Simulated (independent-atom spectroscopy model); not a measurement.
## BaNaCeNbO₆: electron backscattering and penetration

Material: BaNaCeNbO₆, density 5.247 g/cm³ (from a DFT-relaxed cell). Simulated by single-scattering Monte Carlo in a thick homogeneous target (6000 tracks per energy, so values carry statistical noise): Dirac partial-wave elastic cross sections of free atoms and continuous slowing down by the Joy-Luo formula, without straggling or secondary electrons. Tracks are followed down to 3 % of the beam energy or 100 eV, whichever is larger.

Beam tilt 0° from the normal.

| beam (keV) | backscatter coefficient | mean exit energy / beam energy | depth holding 99 % of tracks (nm) | median deposition depth (nm) | radius holding 90 % of exits (nm) |
| --- | --- | --- | --- | --- | --- |
| 5 | 0.32 | 0.71 | 200 | 60 | 98 |
| 20 | 0.34 | 0.71 | 1800 | 540 | 960 |
| 50 | 0.36 | 0.71 | 8000 | 2400 | 4500 |

Run: 3.0 s of CPU time on 1 thread of Intel(R) Xeon(R) Processor @ 2.60GHz (shared host), peak memory 0.87 GiB.
